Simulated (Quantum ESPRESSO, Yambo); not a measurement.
**Quasiparticle gap of MoSe2 bilayer**

```xyz
6
Lattice="3.2816 0.0000 0.0000 -1.6408 2.8419 0.0000 0.0000 0.0000 29.2000" Properties=species:S:1:pos:R:3 pbc="T T T"
Se     0.0000     1.8946    -4.8588
Se     0.0000     1.8946    -1.5086
Se     1.6408     0.9473     1.5086
Se     1.6408     0.9473     4.8588
Mo     1.6408     0.9473    -3.1835
Mo     0.0000     1.8946     3.1835
```

Two neighbouring layers were cut from Materials Project entry mp-1634 and relaxed with PBE+D3(BJ) in a cell 29.2 Å high, with the Coulomb interaction truncated along z.

Starting point: PBE (stringent potentials; pw.x of Quantum ESPRESSO, ONCV potentials, without SOC). G0W0 in Yambo: 6×6×1 Γ-centred k mesh, bands 39 to 225 and a 6 Ry block in the screening, 225 bands in G with the Bruneval-Gonze terminator, plasmon pole fitted at 27.2 eV, slab-truncated Coulomb interaction, stochastic integration of W near q = 0.

```json
{
 "PBE gap along the band path": "1.11 eV",
 "PBE gap between the mesh's edge points (Γ → (0.167, 0.167))": "1.11 eV",
 "G0W0 gap between the same points": "1.45 eV",
 "PBE smallest direct gap on the mesh (at K)": "1.51 eV",
 "G0W0 direct gap at that point": "1.94 eV"
}
```

```csv
k point,band,E PBE (eV),E QP (eV),shift (eV),Z
Γ,VB,0.00,0.16,0.16,0.74
Γ,CB,2.62,3.23,0.61,0.74
M,VB,-0.79,-0.80,-0.01,0.75
M,CB,1.70,2.42,0.72,0.73
"(0.167, 0.167)",VB,-0.97,-0.81,0.16,0.73
"(0.167, 0.167)",CB,1.11,1.62,0.51,0.74
K,VB,-0.20,0.00,0.20,0.73
K,CB,1.31,1.95,0.64,0.73
```

Energies count from the PBE valence-band maximum.

Convergence of the G0W0 settings was not tested.

Spin-orbit splittings are left out.
